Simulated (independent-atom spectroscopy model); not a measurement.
## Er₂C: ion backscattering

Material: Er₂C, density 8.791 g/cm³ (from a DFT-relaxed cell). Simulated ion backscattering from a thin film (Rutherford cross sections with L'Ecuyer screening, mean atomic weights, no energy loss or resonances); ideal resolution, and atoms about as light as the ion give no peak.

Conditions: 2 MeV ⁴He ions, scattering angle 170°.

```tsv
energy (keV)	assignment	relative intensity	kinematic factor	cross section (b/sr)
505	C	0.31	0.2526	0.0375
1819	Er	100.0	0.9094	5.99
```
